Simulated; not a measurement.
CdTeO₃ and its competing phases

The calculation used DFT PBE, scalar-relativistic, plane waves, PAW. All cells share a 420 eV cutoff and Γ-centred k meshes spaced about 0.3 Å⁻¹ or finer (0.25 for metals, 2π included). No spin polarisation.

The zero of energy is the elements' standard structures at the same level (O₂ as a molecule); no fitted shifts are applied.

These are static total energies at zero pressure. Weakly bound directions are ill-defined at this level, which has no dispersion term (P2_1), and this can change margins and order among such cells. These runs have no spin–orbit coupling, which can matter for Te. The reference form of Te is held partly by dispersion forces, which this level lacks.

The competitors are the elements and 10 reference phases of this chemical system (from databases or known types, among them Cd2Te2O7, Cd3TeO6, CdO, CdO2, CdTe, CdTeO3, Te2O5, Te4O9), relaxed at the same level; some compounds that the part of the Crystallography Open Database at hand lists (Cd2Te3O9) aren't among them, so the margin is a lower bound.

The candidate was reached from: a relaxed cell, shaken at random and relaxed again.

```cif
data_structure
_symmetry_space_group_name_H-M 'P2_1'
_symmetry_Int_Tables_number 4
_cell_length_a 3.9703
_cell_length_b 5.5073
_cell_length_c 7.5948
_cell_angle_alpha 90.000
_cell_angle_beta 93.308
_cell_angle_gamma 90.000
_cell_volume 165.79
loop_
_atom_site_label
_atom_site_type_symbol
_atom_site_symmetry_multiplicity
_atom_site_Wyckoff_symbol
_atom_site_fract_x
_atom_site_fract_y
_atom_site_fract_z
_atom_site_occupancy
Cd1 Cd 2 a 0.86257 0.13976 0.88997 1
Te1 Te 2 a 0.74059 0.22309 0.32688 1
O1 O 2 a 0.61862 0.41303 0.11620 1
O2 O 2 a 0.99328 0.51966 0.81510 1
O3 O 2 a 0.92003 0.95470 0.60681 1
```

Question: Where does it stand against these competitors?

Answer: Not the lowest form: another structure of the same formula lies lower. Its formation energy is -1.055 eV/atom. The lowest competing phase at this composition is this:

| phase | space group | source | share of atoms | ΔE_f (eV/atom) |
| --- | --- | --- | --- | --- |
| CdTeO3 | P2_1/c (No. 14) | Materials Project | 1.0000 | -1.083 |

The candidate lies 28 meV/atom above this phase. Its margin to the true hull is at least that. The candidate matches no cell in the subsets of the Crystallography Open Database and the Materials Project at hand. Such a margin is small enough for a metastable phase. Phonons aren't part of this comparison. The part of the Crystallography Open Database at hand lists this formula in another space group (No. 62).
